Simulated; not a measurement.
GaN (zinc blende, F-43m) at seven volumes, PBE in a plane-wave PAW code, scaled uniformly. One row is withheld.

| V (Å³/atom) | P (GPa) | gap on the k-mesh (eV) |
|---|---|---|
| 10.704 | ? | ? |
| 11.057 | 12.22 | 1.94 |
| 11.409 | 5.62 | 1.74 |
| 11.762 | 0.01 | 1.54 |
| 12.115 | -4.75 | 1.35 |
| 12.468 | -8.79 | 1.17 |
| 12.821 | -12.22 | 1.00 |

Fit the shown pressures and predict the withheld one.

P = (3/2)B₀(x^(7/2) − x^(5/2))[1 + (3/4)(B′ − 4)(x − 1)] with x = (V₀/V)^(2/3). Least squares on the six rows gives V₀ = 11.763 Å³/atom, B₀ = 172 GPa, B′ = 4.48. At V = 10.704, x = 1.0649 and P = 20.06 GPa. The run itself gave 19.99 GPa.

Do the same for the gap.

A parabola in y = ln(V/V₀) gives E_g = 1.54 + (-6.4)y + (2)y² eV; at y = -0.0943 that is 2.16 eV. The run gave 2.14 eV.

The cell was relaxed with PBE under the symmetry of its start; phonons on a q-mesh show no instability. Spin–orbit coupling is left out wherever it is not named.

Potentials: the later of the program's two PAW sets.
